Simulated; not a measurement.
Hf2GeB2:
```
Hf2GeB2
1.0
    3.14860     0.00000     0.00000
   -1.57430     2.72677     0.00000
    0.00000     0.00000     7.69865
Hf Ge B
2 1 2
Direct
  0.33333   0.66667   0.71692
  0.33333   0.66667   0.28308
  0.00000   0.00000   0.00000
  0.00000   0.00000   0.50000
  0.66667   0.33333   0.50000
```

Relaxed with PBEsol. Special points in fractions of this cell's reciprocal vectors: Γ (0.000, 0.000, 0.000); M (0.500, 0.000, 0.000); K (0.333, 0.333, 0.000); A (0.000, 0.000, 0.500); L (0.500, 0.000, 0.500); H (0.333, 0.333, 0.500).

Question: List the band energies nearest the Fermi level at these points for PBEsol in a plane-wave PAW code.

Answer: In eV from the Fermi level; about four levels below and three above (degenerate sets whole), none deeper than 8.9 eV; points with the same levels are listed once.

```tsv
k	below	above
Γ	-2.85 -2.34 -2.34 -2.28	1.05 1.05 1.31 1.31
M	-4.16 -3.39 -2.19 -1.44	1.76 2.59 2.88
K	-2.88 -2.75 -2.65 -2.24	0.00 1.68 1.98
A	-4.70 -2.33 -2.33 -1.06	1.08 1.08 1.20 1.20
L	-3.04 -2.96 -2.70 -1.53	1.03 1.64 3.52
H	-2.68 -2.63 -2.45 -0.35	3.09 3.16 3.60
```

Space group P-6m2. The start of the workflow was typed in or built on a structure type; neither database checked (COD, Materials Project) lists it. Whether it is the stable phase at ambient conditions was not checked. The PBEsol relaxation kept the symmetry of its start; its stability against distortions is not shown here. No spin polarisation was allowed. Spin–orbit coupling is left out wherever it is not named.

Potentials: the earlier of the program's two PAW sets. The files were generated under PBE; for other functionals the program regenerates the frozen cores, and for LDA and PBEsol the local potential too.
